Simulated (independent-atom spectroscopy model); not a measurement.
TlAgS: ion backscattering

Material: TlAgS, density 8.063 g/cm³ (from a DFT-relaxed cell). Calculated for a thin film: kinematic factor at the mean atomic weight, Rutherford cross section in the laboratory frame with L'Ecuyer screening, area = atoms × cross section. Energy loss, isotope splitting and nuclear resonances are left out, resolution is ideal, and atoms about as light as the ion give no peak.

Conditions: 1 MeV ⁴He ions, scattering angle 160°.

```
energy (keV)  assignment  relative intensity  kinematic factor  cross section (b/sr)
         615           S                 3.9            0.6145                  1.36
         866          Ag                34.2            0.8659                  11.9
         927          Tl               100.0            0.9268                  34.9
```
